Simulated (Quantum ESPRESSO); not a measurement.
pw.x input (Quantum ESPRESSO 7.5; PBE, PseudoDojo stringent norm-conserving files, scalar-relativistic):

```
&CONTROL
  calculation = 'scf'
  pseudo_dir = './pseudo'
  outdir = './out'
  tprnfor = .true.
  tstress = .true.
/
&SYSTEM
  ibrav = 0
  nat = 4
  ntyp = 3
  ecutwfc = 104.0
  ecutrho = 416.0
  occupations = 'smearing'
  smearing = 'fd'
  degauss = 0.002
  nbnd = 42
/
&ELECTRONS
  conv_thr = 4e-10
/
ATOMIC_SPECIES
S 32.0600 S.upf
Zn 65.3800 Zn.upf
Se 78.9710 Se.upf
CELL_PARAMETERS angstrom
  1.942190771763   1.121324364895   6.346648346000
 -1.942190771763   1.121324364895   6.346648346000
 -0.000000000000  -2.242648729790   6.346648346000
ATOMIC_POSITIONS crystal
S   0.125476287300   0.125476287300   0.125476287300
Zn   0.003880078600   0.003880078600   0.003880078600
Zn   0.496257105500   0.496257105500   0.496257105500
Se   0.624360528600   0.624360528600   0.624360528600
K_POINTS automatic
8 8 8 0 0 0
```

End of the output:

```

[...]
     the Fermi energy is     9.3829 ev
!    total energy              =   -1534.91984532 Ry
     estimated scf accuracy    <          1.6E-10 Ry
     smearing contrib. (-TS)   =      -0.00000000 Ry
     internal energy E=F+TS    =   -1534.91984532 Ry
     The total energy is F=E-TS. E is the sum of the following terms:
     one-electron contribution =   -1369.38447543 Ry
     hartree contribution      =     668.39724361 Ry
     xc contribution           =    -153.97202428 Ry
     ewald contribution        =    -679.96058922 Ry
     convergence has been achieved in  10 iterations
     Forces acting on atoms (cartesian axes, Ry/au):
     atom    1 type  1   force =     0.00000000    0.00000000    0.00093177
     atom    2 type  2   force =     0.00000000    0.00000000    0.00050180
     atom    3 type  2   force =     0.00000000    0.00000000   -0.00056795
     atom    4 type  3   force =     0.00000000    0.00000000   -0.00086563
     Total force =     0.001481     Total SCF correction =     0.000019
     Computing stress (Cartesian axis) and pressure
          total   stress  (Ry/bohr**3)                   (kbar)     P=       36.59
   0.00024683   0.00000000   0.00000000           36.31        0.00        0.00
   0.00000000   0.00024683  -0.00000000            0.00       36.31       -0.00
   0.00000000  -0.00000000   0.00025248            0.00       -0.00       37.14
```
In a gapped system the printed Fermi energy is only some level inside the gap.

Spin-orbit coupling is not included.

Geometry relaxed with PBEsol.
